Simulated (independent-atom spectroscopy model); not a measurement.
Calculated: specular X-ray reflectivity by Parratt recursion with Névot-Croce roughness and Henke factors; no beam divergence or background; θ is the grazing angle of incidence, not 2θ. Photon energy 10000 eV (λ = 1.2398 Å).

Problem. A film of MoSe₂ lies on GaAs (density 5.32 g/cm³, roughness 0.92 nm). What thickness, density and surface roughness give this curve?

(θ (°), log₁₀ R): (0.070, -0.01), (0.090, -0.01), (0.110, -0.01), (0.130, -0.02), (0.150, -0.02), (0.170, -0.02), (0.190, -0.03), (0.210, -0.04), (0.230, -0.05), (0.250, -0.07), (0.270, -0.20), (0.290, -0.84), (0.310, -0.84), (0.330, -1.09), (0.350, -1.48), (0.370, -1.43), (0.390, -1.46), (0.410, -1.72), (0.430, -1.96), (0.450, -1.92), (0.470, -1.90), (0.490, -2.04), (0.510, -2.27), (0.530, -2.35), (0.550, -2.29), (0.570, -2.30), (0.590, -2.45), (0.610, -2.63), (0.630, -2.67), (0.650, -2.62), (0.670, -2.63), (0.690, -2.75), (0.710, -2.90), (0.730, -2.95), (0.750, -2.91), (0.770, -2.91), (0.790, -3.00), (0.810, -3.13), (0.830, -3.19), (0.850, -3.17), (0.870, -3.16), (0.890, -3.22), (0.910, -3.32), (0.930, -3.39), (0.950, -3.39), (0.970, -3.38), (0.990, -3.41), (1.010, -3.49), (1.030, -3.57), (1.050, -3.59)

Solution. The curve was made with thickness 32 nm, density 6.32 g/cm³ and roughness 0.13 nm. In a fit the fringe spacing fixes the thickness, the fringe contrast, and the critical angle where the film's is the higher one, the density, and the decay at high angle the roughness. Three successive clear minima on this grid, from 0.63° to 0.83°, give λ/(2Δsin θ) ≈ 36 nm without a refraction correction.
